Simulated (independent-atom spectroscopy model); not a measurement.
**X-ray reflectivity of IrO₂ / InP**

Model calculation of the specular X-ray reflectivity by Parratt recursion with Névot-Croce roughness and Henke factors; no beam divergence or background; θ is the grazing angle of incidence, not 2θ. Photon energy 8047.8 eV; layers from the top.

| layer | density (g/cm³) | thickness (nm) | roughness of its top (nm) |
| --- | --- | --- | --- |
| IrO₂ | 10.22 | 3.56 | 0.55 |
| InP | 4.81 | substrate | 0.47 |

(θ (°), log₁₀ R): (0.100, -0.02), (0.150, -0.03), (0.200, -0.05), (0.250, -0.08), (0.300, -0.20), (0.350, -0.52), (0.400, -0.74), (0.450, -0.92), (0.500, -1.08), (0.550, -1.24), (0.600, -1.39), (0.650, -1.54), (0.700, -1.70), (0.750, -1.86), (0.800, -2.02), (0.850, -2.19), (0.900, -2.37), (0.950, -2.56), (1.000, -2.77), (1.050, -2.99), (1.100, -3.23), (1.150, -3.49), (1.200, -3.78), (1.250, -4.06), (1.300, -4.26), (1.350, -4.32), (1.400, -4.26), (1.450, -4.18), (1.500, -4.12), (1.550, -4.08), (1.600, -4.06), (1.650, -4.07), (1.700, -4.09), (1.750, -4.13), (1.800, -4.19), (1.850, -4.26), (1.900, -4.34), (1.950, -4.44), (2.000, -4.55), (2.050, -4.68), (2.100, -4.82), (2.150, -4.98), (2.200, -5.17), (2.250, -5.38), (2.300, -5.62), (2.350, -5.91), (2.400, -6.27), (2.450, -6.74), (2.500, -7.29), (2.550, -7.25)

The reflectivity stays below one half from 0.35° on. Away from its ends the grid shows 2 minima deeper than 0.02 in log₁₀ R, and log₁₀ R is -7.2 at 2.55°.
